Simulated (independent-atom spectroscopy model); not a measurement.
**X-ray reflectivity of NbN / Si**

Simulated: specular X-ray reflectivity by Parratt recursion with Névot-Croce roughness and Henke factors; no beam divergence or background; θ is the grazing angle of incidence, not 2θ. Photon energy 10000 eV; layers from the top.

```tsv
layer	density (g/cm³)	thickness (nm)	roughness of its top (nm)
NbN	7.31	23.6	0.45
Si	2.33	substrate	0.43
```

(θ (°), log₁₀ R): (0.080, -0.01), (0.110, -0.01), (0.140, -0.02), (0.170, -0.02), (0.200, -0.03), (0.230, -0.04), (0.260, -0.06), (0.290, -0.13), (0.320, -0.66), (0.350, -0.98), (0.380, -0.94), (0.410, -1.75), (0.440, -1.85), (0.470, -1.47), (0.500, -1.69), (0.530, -2.57), (0.560, -2.42), (0.590, -2.00), (0.620, -2.10), (0.650, -2.69), (0.680, -3.28), (0.710, -2.55), (0.740, -2.44), (0.770, -2.72), (0.800, -3.60), (0.830, -3.30), (0.860, -2.85), (0.890, -2.86), (0.920, -3.28), (0.950, -4.25), (0.980, -3.48), (1.010, -3.17), (1.040, -3.26), (1.070, -3.78), (1.100, -4.55), (1.130, -3.71), (1.160, -3.48), (1.190, -3.63), (1.220, -4.24), (1.250, -4.72)

The reflectivity stays below one half from 0.32° on. Away from its ends the grid shows 7 minima deeper than 0.02 in log₁₀ R, and log₁₀ R is -4.7 at 1.25°.
